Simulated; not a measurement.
MgSe (wurtzite)

```
CELL_PARAMETERS angstrom
      4.22009     0.00000     0.00000
     -2.11005     3.65471     0.00000
      0.00000     0.00000     6.78303
ATOMIC_POSITIONS crystal
  Mg 0.66667 0.33333 0.49761
  Mg 0.33333 0.66667 0.99761
  Se 0.66667 0.33333 0.87739
  Se 0.33333 0.66667 0.37739
```

Grid over V/V₀ and (c/a)/(c/a)₀, subscript 0 meaning the relaxed cell; the conventional c axis lies along z; no internal relaxation.

Calculation: PBEsol (plane waves to 420 eV, PAW, scalar-relativistic). k mesh 9×9×5 (Γ-centred), Fermi-Dirac smearing 0.05 eV. Compression counts positive. As the atoms are clamped, bonds stretch with the cell, which overstates energies and stresses. MgSe was relaxed with its symmetry unable to fall. This structure of MgSe comes from the Materials Project and wasn't matched to a measured cell, so whether it has been observed is unchecked; the measured ambient cells at hand have space group No. 225.

At one point of the scan the stress tensor (GPa) is:

```
  -0.56     0.00     0.00
   0.00    -0.56     0.00
   0.00     0.00     1.16
```

Q: Which point is it?
A. V/V₀ = 0.920, (c/a)/(c/a)₀ = 0.980
B. V/V₀ = 0.960, (c/a)/(c/a)₀ = 0.960
C. V/V₀ = 1.080, (c/a)/(c/a)₀ = 0.960
D. V/V₀ = 1.000, (c/a)/(c/a)₀ = 0.980

A: D, V/V₀ = 1.000, (c/a)/(c/a)₀ = 0.980

(A scan under strain: stresses follow from slopes of the energy per volume, elastic moduli from its curvatures.)
